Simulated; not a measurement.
The elements of this relaxed trial crystal are hidden behind letters.

```
lattice vectors (Å)
   0.0000    2.0972   10.7855
   1.8379    0.0000   10.7855
   1.8379    2.0972    0.0000
fractional positions
X 0.0000 0.0000 0.0000
X 0.6099 0.6099 0.3901
X 0.3901 0.3901 0.6099
Z 0.2100 0.2100 0.7900
Z 0.7900 0.7900 0.2100
```

Computed with DFT PBE, scalar-relativistic, plane waves, PAW. Cutoff 420 eV, Γ-centred 14×14×14 mesh (5-atom cell), Gaussian smearing of 0.10 eV, no spin polarisation.

| Quantity | Value |
| --- | --- |
| Space group | Fmmm (No. 69) |
| Conventional cell | a = 3.676 Å, b = 4.194 Å, c = 21.571 Å |
| Volume per atom | 16.63 Å³ |
| Density | 14.88 g/cm³ |
| Formation energy | +0.03 eV/atom |
| Gap on the 14×14×14 mesh of the 5-atom cell | 0 eV (a metal) |

Energies are uncorrected and count from the elements' standard states at the same level.

Q: X is a d-block element of period 6 and Z is a d-block element of period 5. Which elements are they?

A: X = Ta, Z = Ru, so the formula is Ta3Ru2. Density times volume gives a mean mass of 14.88 × 16.63/1.6605 = 149.0 u per atom, and this set has 149.0 u. Around Ta on a site of symmetry mmm lie 4 Ta at 2.79 Å, 8 Ta at 3.00–3.16 Å and 2 Ta at 3.68 Å; Ta on a site of symmetry mm2 has 4 Ta at 2.79 Å, 2 Ru at 2.84 Å, 4 Ta at 3.00–3.16 Å, 2 Ru at 3.01 Å and 2 Ta at 3.68 Å; around Ru lie 2 Ru at 2.52 Å, 6 Ru at 2.72–2.79 Å, 2 Ta at 2.84 Å and 2 Ta at 3.01 Å. Other sets within the hints have nearly the same mass, so mass alone doesn't settle it; this one was computed.

These runs have no spin–orbit coupling, which can matter for Ta. A structure relaxed within its symmetry needn't be a true minimum.

Wall time of the runs with 5 atoms in the input, where recorded: PBE single point (2 runs), 5.2 to 20 s each; PBE cell relaxation (2 runs), 1.8 to 5.7 min each. They ran on 4 threads of Intel Xeon at 2.5 GHz (Skylake/Cascade Lake). Launch command: `dft run input.yaml --threads 4 --pin off --max-ram 8192MiB --backend cpu --events-out ev --progress --plain --runs-dir out`. Each time covers all that its run computed. The hosts were shared, so the times are rough. The program was a development build.
